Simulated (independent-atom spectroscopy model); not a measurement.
# LiO: calculated X-ray and electron spectroscopy data

Density 2.33 g/cm³ (from a cell in the Crystallography Open Database); formula mass 22.9 g/mol; mass fractions Li 30.3 %, O 69.7 %.

**Core-loss edges.** Simulated for a thin specimen: atoms × partial cross section (first Born approximation, Dirac-Hartree-Slater continuum), single scattering, no white lines or giant resonances. Listed are K, p, d and f edges from 35 to 3200 eV; where a pair is split by more than 0.35 of the window only the lower edge is given, and overlap of windows is ignored.

Conditions: 200 keV beam, collection semi-angle 20 mrad, window 50 eV.

| edge (eV) | assignment | relative intensity | cross section (b) |
| --- | --- | --- | --- |
| 55 | Li K | 100.0 | 59800 |
| 532 | O K | 1.7 | 992 |

**Photon attenuation.** Calculated by the mixture rule from the Elam, Ravel and Sieber tables (narrow beam).

| hν (keV) | μ/ρ (cm²/g) | half-value layer (mm) | photo (%) | coherent (%) | incoherent (%) |
| --- | --- | --- | --- | --- | --- |
| 2.53 | 251.9 | 0.0118 | 99.6 | 0.3 | 0.0 |
| 5 | 33.90 | 0.0877 | 98.3 | 1.4 | 0.3 |
| 8.048 | 8.118 | 0.366 | 95.2 | 3.3 | 1.5 |
| 50 | 0.1938 | 15.4 | 11.1 | 8.5 | 80.4 |
| 146 | 0.1310 | 22.7 | 0.5 | 1.7 | 97.9 |
| 150 | 0.1299 | 22.9 | 0.4 | 1.6 | 98.0 |
| 200 | 0.1183 | 25.1 | 0.2 | 1.0 | 98.8 |
| 220 | 0.1145 | 26.0 | 0.1 | 0.8 | 99.0 |
| 300 | 0.1025 | 29.0 | 0.1 | 0.5 | 99.4 |
| 511 | 0.08291 | 35.9 | 0.0 | 0.2 | 99.8 |

**Photoelectron survey.** Simulated survey. Each area is atoms × Dirac-Hartree-Slater cross section × dipole angular factor (unpolarised light) × TPP-2M mean free path, with flat transmission and tabulated elemental binding energies, so there are no chemical shifts. The TPP-2M gap parameter is set to 0, which shortens the paths if the solid is an insulator. At this photon energy non-dipole terms are ignored and TPP-2M is extrapolated. Listed are full shells bound by more than 14 eV, with kinetic energy above 150 eV and area above 1 % of the strongest (a doublet is listed only if both partners pass the cuts on binding and kinetic energy, and then whole if its stronger partner passes 1 %); Auger lines and the 2s levels of N, O and F are left out, and shallow levels are bands in real solids.

Conditions: photon energy 9251.7 eV, 54.7° between source and analyser.

| binding energy (eV) | assignment | relative intensity |
| --- | --- | --- |
| 54.7 | Li 1s | 1.2 |
| 532.0 | O 1s | 100.0 |
